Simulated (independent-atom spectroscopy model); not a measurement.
**X-ray reflectivity of HfO₂ / Al₂O₃**

Calculated: specular X-ray reflectivity by Parratt recursion with Névot-Croce roughness and Henke factors; no beam divergence or background; θ is the grazing angle of incidence, not 2θ. Photon energy 8047.8 eV; layers from the top.

```
layer  density (g/cm³)  thickness (nm)  roughness of its top (nm)
 HfO₂             8.58            13.4                       0.77
Al₂O₃             3.95       substrate                       0.66
```

(θ (°), log₁₀ R): (0.100, -0.02), (0.150, -0.03), (0.200, -0.04), (0.250, -0.05), (0.300, -0.10), (0.350, -0.20), (0.400, -0.46), (0.450, -1.07), (0.500, -1.93), (0.550, -1.75), (0.600, -1.69), (0.650, -1.90), (0.700, -2.36), (0.750, -3.00), (0.800, -2.93), (0.850, -2.70), (0.900, -2.71), (0.950, -2.92), (1.000, -3.36), (1.050, -4.00), (1.100, -3.86), (1.150, -3.58), (1.200, -3.55), (1.250, -3.72), (1.300, -4.10), (1.350, -4.79), (1.400, -4.90), (1.450, -4.49), (1.500, -4.37), (1.550, -4.47), (1.600, -4.77), (1.650, -5.39), (1.700, -6.13), (1.750, -5.49), (1.800, -5.23), (1.850, -5.25), (1.900, -5.47), (1.950, -5.95), (2.000, -7.05), (2.050, -6.71), (2.100, -6.19), (2.150, -6.09), (2.200, -6.22), (2.250, -6.57), (2.300, -7.32), (2.350, -8.69), (2.400, -7.30), (2.450, -7.04), (2.500, -7.07), (2.550, -7.30), (2.600, -7.80), (2.650, -8.95), (2.700, -8.59), (2.750, -8.09), (2.800, -8.00), (2.850, -8.14), (2.900, -8.48)

The reflectivity stays below one half from 0.4° on. Away from its ends the grid shows 8 minima deeper than 0.02 in log₁₀ R, and log₁₀ R is -8.5 at 2.9°.
